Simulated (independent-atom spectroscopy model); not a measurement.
**X-ray fluorescence of Ba₂VN₃**

Material: Ba₂VN₃, density 5.424 g/cm³ (from a DFT-relaxed cell). Calculated with the Sherman equation for a thick sample under monochromatic light: primary fluorescence only, ideal detector. Only a fixed set of main lines is modelled (Kα, Kβ; from Sc Lℓ, Lη, Lα, Lβ1-4,6,15, Lγ1-3; from Gd Mα and Mβ, which are rough), and Siegbahn partners within 80 eV are merged at their weighted mean. Lines under 1 keV or 0.3 % are left out.

Input settings:

```yaml
task: "xrf"
elements: ["Ba", "V", "N"]
counts: [2, 1, 3]
density: 5.424   # g/cm^3
photon_energy: 22.163   # keV
incidence_angle: 45   # deg
take_off_angle: 45   # deg
```

Conditions: 22.163 keV photons, incidence 45°, take-off 45° from the surface.

```
energy (keV)  assignment  relative intensity  depth (μm)
       3.954       Ba Lℓ                 2.9         3.5
       4.331       Ba Lη                 1.5         4.3
       4.465    Ba Lα1,2               100.0         4.6
       4.827      Ba Lβ1                72.0         5.6
       4.897    Ba Lβ3,4                50.7         5.8
       4.950     V Kα1,2                88.8         5.9
       4.994      Ba Lβ6                 1.1         6.0
       5.157   Ba Lβ2,15                22.2         6.5
       5.427     V Kβ1,3                 5.7         2.9
       5.531      Ba Lγ1                 5.4         2.6
       5.804    Ba Lγ2,3                 4.6         2.3
```

The depth is the 1/e sampling depth of each line in this geometry.

No peak is listed for N: its lines are not excited, lie outside the range or fall under the cut.
